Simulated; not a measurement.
The cell whose phonons are given is a generated cell of Y: the first start was made by placing the elements on the sites of a structure type, and the end was not matched to a known phase here, so it may be hypothetical. Known forms of Y include space group No. 194.

Phonons of a relaxed structure of Y by density-functional perturbation theory (low response-accuracy setting, no LO–TO term) at Γ and zone-boundary points with q components 0 or ½ of the primitive reciprocal vectors. Calculation: r2SCAN (plane waves to 500 eV, PAW, scalar-relativistic). Γ-centred k-mesh 16×16×16, Fermi–Dirac smearing 0.05 eV. The values are rounded to 5 cm⁻¹; in metals and narrow-gap cells they move by 10 % and more with mesh and smearing.

```yaml
crystal:
  lattice:
    - [0.00000, 2.55083, 2.55083]
    - [2.55083, 0.00000, 2.55083]
    - [2.55083, 2.55083, 0.00000]
  atoms:
    - { symbol: Y, position: [0.00000, 0.00000, 0.00000] }
```

Space group Fm-3m (No. 225), fcc (Cu type).

Problem. Is this structure dynamically stable at those wavevectors?

Solution. No instability shows at these points (nothing beyond 15i cm⁻¹, the threshold used here). Other wavevectors were not sampled, so this does not prove stability.

Problem. Give the phonon wavenumbers.

Solution. 
| q | wavenumbers (cm⁻¹; i marks imaginary) |
|---|---|
| Γ | 0 (×3) |
| L (½, 0, 0) | 60 (×2), 135 |
| X (½, ½, 0) | 135 (×3) |

No spin polarisation in the result.
